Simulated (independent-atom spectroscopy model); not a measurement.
## X-ray reflectivity of Al / Si

Simulated: specular X-ray reflectivity by Parratt recursion with Névot-Croce roughness and Henke factors; no beam divergence or background; θ is the grazing angle of incidence, not 2θ. Photon energy 8047.8 eV; layers from the top.

```
layer  density (g/cm³)  thickness (nm)  roughness of its top (nm)
   Al             2.38            2.47                       0.31
   Si             2.33       substrate                       0.24
```

(θ (°), log₁₀ R): (0.100, -0.01), (0.150, -0.02), (0.200, -0.04), (0.250, -0.85), (0.300, -1.41), (0.350, -1.78), (0.400, -2.08), (0.450, -2.33), (0.500, -2.54), (0.550, -2.73), (0.600, -2.90), (0.650, -3.06), (0.700, -3.20), (0.750, -3.34), (0.800, -3.46), (0.850, -3.58), (0.900, -3.69), (0.950, -3.80), (1.000, -3.90), (1.050, -3.99), (1.100, -4.08), (1.150, -4.17), (1.200, -4.25), (1.250, -4.34), (1.300, -4.41), (1.350, -4.49), (1.400, -4.56), (1.450, -4.63), (1.500, -4.70), (1.550, -4.77), (1.600, -4.84), (1.650, -4.90), (1.700, -4.97), (1.750, -5.03), (1.800, -5.09), (1.850, -5.16), (1.900, -5.22), (1.950, -5.28), (2.000, -5.34), (2.050, -5.40), (2.100, -5.47), (2.150, -5.53), (2.200, -5.59), (2.250, -5.65), (2.300, -5.71), (2.350, -5.77), (2.400, -5.83), (2.450, -5.89), (2.500, -5.95), (2.550, -6.00)

The reflectivity stays below one half from 0.25° on. Away from its ends the grid shows no minima deeper than 0.02 in log₁₀ R, and log₁₀ R is -6.0 at 2.55°.
